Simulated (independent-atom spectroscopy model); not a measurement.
# X-ray reflectivity of SiO₂ / GaAs

Model calculation of the specular X-ray reflectivity by Parratt recursion with Névot-Croce roughness and Henke factors; no beam divergence or background; θ is the grazing angle of incidence, not 2θ. Photon energy 8047.8 eV; layers from the top.

| layer | density (g/cm³) | thickness (nm) | roughness of its top (nm) |
| --- | --- | --- | --- |
| SiO₂ | 2.06 | 4.08 | 0.5 |
| GaAs | 5.32 | substrate | 0.65 |

```tsv
θ (°)	log₁₀ R
0.1	-0.01
0.15	-0.01
0.2	-0.02
0.25	-0.03
0.3	-0.11
0.35	-1.11
0.4	-1.74
0.45	-2.29
0.5	-2.87
0.55	-3.54
0.6	-3.99
0.65	-3.77
0.7	-3.56
0.75	-3.44
0.8	-3.39
0.85	-3.39
0.9	-3.41
0.95	-3.46
1	-3.53
1.05	-3.62
1.1	-3.72
1.15	-3.84
1.2	-3.98
1.25	-4.13
1.3	-4.31
1.35	-4.51
1.4	-4.74
1.45	-5.02
1.5	-5.35
1.55	-5.78
1.6	-6.33
1.65	-6.63
1.7	-6.29
1.75	-6.00
1.8	-5.83
1.85	-5.74
1.9	-5.69
1.95	-5.68
2	-5.70
2.05	-5.74
2.1	-5.80
2.15	-5.88
2.2	-5.98
2.25	-6.10
2.3	-6.23
2.35	-6.37
2.4	-6.54
2.45	-6.72
2.5	-6.91
2.55	-7.11
2.6	-7.31
2.65	-7.48
2.7	-7.60
2.75	-7.67
2.8	-7.69
2.85	-7.70
2.9	-7.71
2.95	-7.73
3	-7.76
3.05	-7.81
```

The reflectivity stays below one half from 0.35° on. Away from its ends the grid shows 2 minima deeper than 0.02 in log₁₀ R, and log₁₀ R is -7.8 at 3.05°.
